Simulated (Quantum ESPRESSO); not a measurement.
BeH2 (Ibam) under strain

```
CELL_PARAMETERS angstrom
     -2.05082     4.48026     3.81792
      2.05082    -4.48026     3.81792
      2.05082     4.48026    -3.81792
ATOMIC_POSITIONS crystal
  Be 0.25000 0.75000 0.50000
  Be 0.75000 0.25000 0.50000
  Be 0.16863 0.62183 0.79046
  Be 0.83137 0.37817 0.20954
  Be 0.33137 0.12183 0.45320
  Be 0.66863 0.87817 0.54680
  H  0.56318 0.37687 0.63663
  H  0.43682 0.62313 0.36337
  H  0.74024 0.92655 0.36337
  H  0.25976 0.07345 0.63663
  H  0.93682 0.57345 0.81369
  H  0.06318 0.42655 0.18631
  H  0.75976 0.12313 0.18631
  H  0.24024 0.87687 0.81369
  H  0.68852 0.22445 0.91297
  H  0.31148 0.77555 0.08703
  H  0.81148 0.72445 0.53593
  H  0.18852 0.27555 0.46407
```
The geometry is a computed Materials Project entry, not a measured one. It is BeH2 in Ibam; whether this form has been observed was not checked. Stability against distortions was not tested.

Isotropic strain: all lattice vectors are scaled together, so the volume changes by about three times as much; fractional positions kept.

Method: field gradients by the PAW reconstruction of the field gradient on a scalar-relativistic PBE ground state (a modified build of Quantum ESPRESSO, JTH datasets), 30 Ha, k-mesh 6×6×6 through Γ. Values are those of the named site's first atom. Cores are frozen. Against all-electron runs on small test molecules, this scheme's |Vzz| missed by −3 to +1 % on H. Be had no test against all-electron runs. Static lattice: thermal averaging is not included.

| lattice scale factor | Vzz H1 (a.u.) | Vzz H2 (a.u.) |
|---|---|---|
| 0.98 | 0.147 | 0.153 |
| 1 | 0.134 | 0.140 |
| 1.02 | 0.122 | 0.127 |
